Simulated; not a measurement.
Level of theory: DFT PBE, scalar-relativistic, plane waves, PAW. No spin polarisation.

A search for CsZnSbO₃ relaxed 31 candidates briefly (structure types from databases with the species swapped and random cells on Wyckoff sites, of up to 6 atoms) and refined the best few, then tested the leader with random kicks and phonons.

The zero of energy is the elements' standard structures at the same level (O₂ as a molecule); no fitted shifts are applied.

Question: What did the search find?

Answer: Space group P1 (No. 1), triclinic, a = 5.233 Å, b = 5.236 Å, c = 7.196 Å, α = 109.8°, β = 98.9°, γ = 108.4°. Around Cs lie 5 O at 3.03–3.22 Å, 1 Zn at 3.65 Å and 1 Sb at 3.87 Å; around Zn lie 3 O at 1.88–1.91 Å, 3 Sb at 3.27–3.44 Å and 1 Cs at 3.65 Å; Sb has 3 O at 1.96–1.98 Å, 3 Zn at 3.27–3.44 Å, 1 Cs at 3.87 Å and 2 O at 3.88–3.89 Å; O on its first site is surrounded by 1 Zn at 1.91 Å, 1 Sb at 1.98 Å, 4 O at 2.91–3.33 Å and 2 Cs at 3.08–3.22 Å; O on its second site has 1 Zn at 1.91 Å, 1 Sb at 1.98 Å, 4 O at 2.91–3.33 Å and 2 Cs at 3.08–3.22 Å; 1 more site not described. It came from a cell built on the sites of a database cell of SrMgFeO3 (P1). The next of the refined candidates lies 62 meV/atom higher. Its energy over the elements is −1.401 eV/atom, and it has a gap of 3.21 eV on the mesh. Its phonons show no mode under −5 cm⁻¹ on the q points computed, but dip to 24i cm⁻¹ between them, so its stability is open. With its atoms moved at random it came back.

```
Cs Zn Sb O
1.0
     5.23300    0.00000    0.00000
    -1.65229    4.96833    0.00000
    -1.10746   -2.93567    6.47622
Cs Zn Sb O
1 1 1 3
Cartesian
  1.3647 3.4535 1.7162
  0.7505 0.1218 4.0674
  -1.9706 2.0856 4.8039
  2.3647 0.9387 3.4583
  -1.1679 3.3012 3.4585
  -0.4242 0.9735 5.2703
```

It is the lowest that this search found, not a proven ground state; larger cells weren't tried, and a mixture of other phases may lie lower. Spin–orbit coupling, which can matter for Sb, is left out. Kohn–Sham gaps at this level usually fall short of measured ones. The missing spin–orbit coupling can work the other way here. The runs of the search kept here took about 240 CPU minutes on Arm Neoverse V2, a shared host. Some candidate types were left out of the draw beforehand, so a known form may be missing.
